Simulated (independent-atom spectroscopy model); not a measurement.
**X-ray reflectivity of MgF₂ / Ag / GaAs**

Calculated: specular X-ray reflectivity by Parratt recursion with Névot-Croce roughness and Henke factors; no beam divergence or background; θ is the grazing angle of incidence, not 2θ. Photon energy 6930.3 eV; layers from the top.

```csv
layer,density (g/cm³),thickness (nm),roughness of its top (nm)
MgF₂,3.01,4.59,0.65
Ag,9.89,3.87,0.96
GaAs,5.32,substrate,0.37
```

| θ (°) | log₁₀ R |
| --- | --- |
| 0.1 | -0.01 |
| 0.15 | -0.02 |
| 0.2 | -0.02 |
| 0.25 | -0.03 |
| 0.3 | -0.05 |
| 0.35 | -0.11 |
| 0.4 | -0.36 |
| 0.45 | -0.58 |
| 0.5 | -0.81 |
| 0.55 | -1.06 |
| 0.6 | -1.32 |
| 0.65 | -1.57 |
| 0.7 | -1.77 |
| 0.75 | -1.92 |
| 0.8 | -2.01 |
| 0.85 | -2.08 |
| 0.9 | -2.15 |
| 0.95 | -2.24 |
| 1 | -2.37 |
| 1.05 | -2.52 |
| 1.1 | -2.72 |
| 1.15 | -2.98 |
| 1.2 | -3.32 |
| 1.25 | -3.79 |
| 1.3 | -4.62 |
| 1.35 | -5.45 |
| 1.4 | -4.40 |
| 1.45 | -4.06 |
| 1.5 | -3.91 |
| 1.55 | -3.88 |
| 1.6 | -3.91 |
| 1.65 | -4.00 |
| 1.7 | -4.14 |
| 1.75 | -4.32 |
| 1.8 | -4.49 |
| 1.85 | -4.61 |
| 1.9 | -4.62 |
| 1.95 | -4.57 |
| 2 | -4.51 |
| 2.05 | -4.48 |

The reflectivity stays below one half from 0.4° on. Away from its ends the grid shows 2 minima deeper than 0.02 in log₁₀ R, and log₁₀ R is -4.5 at 2.05°.
